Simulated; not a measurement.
Polymorphs of Mg, each relaxed with DFT-r²SCAN with PAW potentials:

A: fcc (Cu type) (Fm-3m), a = b = c = 4.497 Å, α = β = γ = 90.00°

B: simple cubic (Pm-3m), a = b = c = 2.995 Å, α = β = γ = 90.00°

C: simple hexagonal (P6/mmm), a = b = 3.077 Å, c = 3.042 Å, α = β = 90.00°, γ = 120.00°

D: 9R (Sm type) (R-3m), a = b = 3.188 Å, c = 23.130 Å, α = β = 90.00°, γ = 120.00°

E: bcc (W type) (Im-3m), a = b = c = 3.558 Å, α = β = γ = 90.00°

F: C15 Laves (MgCu₂ type, Mg on all sites) (Fd-3m), a = b = c = 8.2505 Å, α = β = γ = 90.00°

Question: Put the candidates in order of energy per atom at 0 K, lowest first, for r²SCAN.

Answer: D (+0 meV/atom), A (+16 meV/atom), E (+24 meV/atom), F (+74 meV/atom), C (+271 meV/atom), B (+458 meV/atom)

Constructed cells (a structure type filled with these elements, in neither database checked): B. Typed or built starts, not in the databases checked: F. Not the usual ambient phase: A; B; C; D; E; F. Unstable at this level: B; C. All cells were relaxed under the symmetry of their starts (and spin orders); stability against distortions was not tested throughout.

Energies hold the estimated change up to a 700 eV cutoff; steps of a few meV lie near the error of the meshes.

Potentials: the later of the program's two PAW sets.
